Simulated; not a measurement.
A distorted cell of SnTe (rock salt):

```
SnTe
1.0
    0.00000     3.20463     3.20463
    3.20463     0.00000     3.20463
    3.20463     3.20463     0.00000
Te Sn
1 1
Direct
  0.00000   0.00000   0.00000
  0.54993   0.54993   0.45007
```

All values below come from PBE (plane waves to 420 eV, PAW, scalar-relativistic). k mesh 10×10×10 (Γ-centred), Fermi-Dirac smearing 0.05 eV. The energy includes the smearing's −TS. Compression counts positive. SnTe was relaxed with its symmetry unable to fall. Spin-orbit coupling is left out, though Te is heavy. The PAW data are the program's earlier set.

### Question
Predict the force on every atom, in eV/Å.

### Answer
| atom | Fx | Fy | Fz |
|---|---|---|---|
| Te1 | 0.000 | 0.000 | 0.428 |
| Sn2 | 0.000 | 0.000 | -0.428 |

### Question
What is the stress tensor (GPa)?

### Answer
```
   0.25     0.00     0.00
   0.00     0.25     0.00
   0.00     0.00     3.30
```
The pressure, a third of the trace, is 1.27 GPa.

### Question
In it atom 2 sits (0.000, 0.000, 0.320) Å away from its relaxed site. What is its energy relative to the relaxed cell?

### Answer
31.1 meV/cell.

(A displaced cell: forces are minus the slopes of the energy, force constants its curvatures, and phonons follow from these.)
